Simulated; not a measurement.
# Fields on a plane of hypothetical MoS2 (fluorite)

```xyz
3
Lattice="0.0000 2.9264 2.9264 2.9264 0.0000 2.9264 2.9264 2.9264 0.0000" Properties=species:S:1:pos:R:3 pbc="T T T"
Mo     0.0000     0.0000     0.0000
S      1.4632     1.4632     1.4632
S      4.3895     4.3895     4.3895
```

The slice is a {100} plane (indices of the conventional cell) through the point (0.000, 0.000, 0.000) (fractional), spanned by u = [100] and v = [0 1 -1] in vectors of this cell: u (4.14 Å) and v (4.14 Å, at 90° to u). It covers one period; positions are fractions (u, v).

Atoms on it: Mo at (0.00, 0.00).

The numbers are results of PBEsol (plane waves to 420 eV, PAW, scalar-relativistic), not measurements. k mesh 14×14×14. Inside the PAW spheres the values are not all-electron values, and peaks at nuclei hang on which shells count as valence. MoS2 was placed on the fluorite prototype; in this space group it isn't among the measured cells at hand, so it is a hypothetical phase, unless it forms under other conditions; the measured ambient cells at hand have space group No. 194. MoS2 was relaxed with its symmetry unable to fall. Relaxed MoS2 ends ferromagnetic. The magnetic order is the one the run started from; other orders were not tried.

```
|xxx9852122222222212589xx|
|xxx9852122222222212589xx|
|999974222211111222247999|
|888753221111111112235788|
|555432221111111112223455|
|222222211100000111222222|
|111222111000000011122211|
|222211110000000001111222|
|222211100000000000111222|
|222111000000000000011122|
|222111000000000000011122|
|222111000000000000011122|
|222111000000000000011122|
|222111000000000000011122|
|222211100000000000111222|
|222211110000000001111222|
|111222111000000011122211|
|222222211100000111222222|
|555432221111111112223455|
|888753221111111112235788|
|999974222211111222247999|
|xxx9852122222222212589xx|
|xxx9852122222222212589xx|
|xxx9852122222222212589xx|
```
Scale: ten equal steps from 0.01 (start of '0') to 0.77 (end of '9'), in the order '0123456789'. Values: electron localisation function (ELF). The map has 24 points along u (one character each, u = 0 at the left) and 24 along v (v = 0 in the bottom row). Points within 0.5 Å of a nucleus are blanked (x), as the pseudised field means little there.

```
|999999998877554444444444444444444444557788999999|
|999999998866554444444444444444444444556688999999|
|999999887766554444333333333333334444556677889999|
|888888776655444433333333333333333344445566778888|
|777766665544443333332222222222333333444455666677|
|555555554444333322222222222222222233334444555555|
|444444444433332222221111111111222222333344444444|
|444444443333222211111111111111111122223333444444|
|444444333333222211110000000000111122223333334444|
|444444333322221111000000000000001111222233334444|
|444444333322221111000000000000001111222233334444|
|444444333322221111000000000000001111222233334444|
|444444333322221111000000000000001111222233334444|
|444444333322221111000000000000001111222233334444|
|444444333333222211110000000000111122223333334444|
|444444443333222211111111111111111122223333444444|
|444444444433332222221111111111222222333344444444|
|555555554444333322222222222222222233334444555555|
|777766665544443333332222222222333333444455666677|
|888888776655444433333333333333333344445566778888|
|999999887766554444333333333333334444556677889999|
|999999998866554444444444444444444444556688999999|
|999999998877554444444444444444444444557788999999|
|999999998877554444444444444444444444557788999999|
```
Scale: ten equal steps from -1.81 (start of '0') to 0.82 (end of '9'), in the order '0123456789'. Values: log₁₀ of the valence density in e/Å³. The map has 24 points along u (two characters each, u = 0 at the left) and 24 along v (v = 0 in the bottom row). The scale is logarithmic, as a density can span decades between atoms and voids.
